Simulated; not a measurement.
GaN (zinc blende) is sheared across one {111} plane, glide cut: the third cell vector gains the shift, so faults repeat every 7.9 Å. The cut lies between planes 0.66 Å apart; the cell height is held.

```
GaN
1.0
    3.21628     0.00000     0.00000
    1.60814     2.78538     0.00000
   -0.00001     0.00000     7.87823
N Ga
3 3
Direct
  0.66667   0.66667   0.04167
  0.33333   0.33333   0.37500
  0.00000   0.00000   0.70833
  0.00000   0.00000   0.95833
  0.66667   0.66667   0.29167
  0.33333   0.33333   0.62500
```

In-plane vectors a = (3.216, 0.000) Å, b = (1.608, 2.785) Å, area 8.96 Å². The shift is s times the vector a + b (length 5.571 Å), so s = 1 restores the start. Atoms relax along the normal only. γ = [E(shift) − E(0)] / area.

These are PBE (plane waves to 420 eV, PAW, scalar-relativistic) values and carry that method's errors. k mesh 10×10×4 (Γ-centred), Fermi-Dirac smearing 0.05 eV. Energies are extrapolated to zero smearing. Some relaxations began with atoms very close together and may have settled on another branch. As the smearing reaches across the gap at some points, the k mesh leaves noise in γ, roughly 0.02 J/m² as judged from a few cases. Faults lie only 7.9 Å apart, and holding the cell height raises γ above its relaxed value. GaN was relaxed with its symmetry unable to fall. The zero of γ is zero shift. The last digit holds for this mesh only.

```tsv
s	γ (J/m²)
0.000	0.00
0.083	2.66
0.167	6.97
0.250	9.22
0.333	9.90
0.417	9.22
0.500	6.96
0.583	2.64
0.667	-0.04
0.750	1.01
0.833	1.66
0.917	1.03
```

Problem. Does γ have a local minimum between the ends of the line, and at which s?

Solution. s = 0.667.

Problem. Which barrier is met on the easier way from s = 0 (or 1) to s = 0.667?

Solution. 1.66 J/m².

Problem. By a periodic cubic spline through the points, what shear stress does the steepest rise of γ from s = 0 correspond to?

Solution. 98 GPa. A slope of 1 mJ/m² per Å is 0.01 GPa.

(The slope of γ gives the shear force per area between the displaced halves; near zero shift its curvature is an elastic stiffness.)
